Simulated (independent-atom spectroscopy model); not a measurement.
Calculated for a thin film: kinematic factor at the mean atomic weight, Rutherford cross section in the laboratory frame with L'Ecuyer screening, area = atoms × cross section. Energy loss, isotope splitting and nuclear resonances are left out, resolution is ideal, and atoms about as light as the ion give no peak. Conditions: 0.1 MeV ¹H ions, scattering angle 120°.

Q: Which composition gives this spectrum?

```
energy (keV)  relative intensity
        90.7                 7.1
        95.0                 8.1
        98.4               100.0
```

In this model the signal per atom, relative to the largest, is 0.0476 for the peak at 90.7, 0.162 for the peak at 95.0, 1.00 for the peak at 98.4.

A. NiP₂W
B. NiP₃W₂
C. NiPW
D. NiP₈W

A: B. Assignments: 90.7 P, 95.0 Ni, 98.4 W. Intensity over signal per atom gives P 7.1/0.0476 ≈ 150, Ni 8.1/0.162 ≈ 50, W 100.0/1.00 ≈ 100, in the ratio 3 : 1 : 2.
